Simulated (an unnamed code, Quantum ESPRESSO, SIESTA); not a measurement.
**TiSe: programs and potentials compared**

```
Se Ti
1.0
     3.55900    0.00000    0.00000
    -1.77950    3.08218    0.00000
     0.00000    0.00000    6.22000
Se Ti
2 2
Direct
  0.66667 0.33333 0.75000
  0.33333 0.66667 0.25000
  0.00000 0.00000 0.50000
  0.00000 0.00000 0.00000
```

Alike in all runs: task band structure; functional PBEsol; k mesh 9 × 9 × 5; occupations fermi-dirac, width 0.05 eV; no spin polarisation; no spin-orbit coupling. Pressure is positive in compression and, in plane waves, holds the error of the finite cutoff, which the unnamed code's Pulay term estimates and takes out.

```tsv
program and potentials	plane-wave cutoff (eV)	notes	pressure (GPa)
unnamed code, unnamed-code PAW	420	potentials made for PBE, which the unnamed code adapts in part; 14 valence electrons an atom on average	?
Quantum ESPRESSO, GBRV 1.5 PBEsol	612	9 valence electrons an atom on average	-0.66
SIESTA, files PseudoDojo sr-pbesol-0.4.1-standard, DZP (energy shift 0.003 Ry; two zetas on semicore shells)	-	atomic basis; 14 valence electrons an atom on average	2.20
```

Problem. Estimate from the other rows what the run with the unnamed code, unnamed-code PAW gave.

Solution. Pressure -0.65 GPa. The other rows, which needn't bracket it: pressure -0.66 to 2.20.

Wall times with 4 atoms in the input: PBEsol band structure in the unnamed code, 16 s on one thread of Intel Xeon at 2.3 GHz. Each time covers all that its run computed. The hosts were shared, so the times are rough. The unnamed code was a development build. Quantum ESPRESSO was version 7.5.
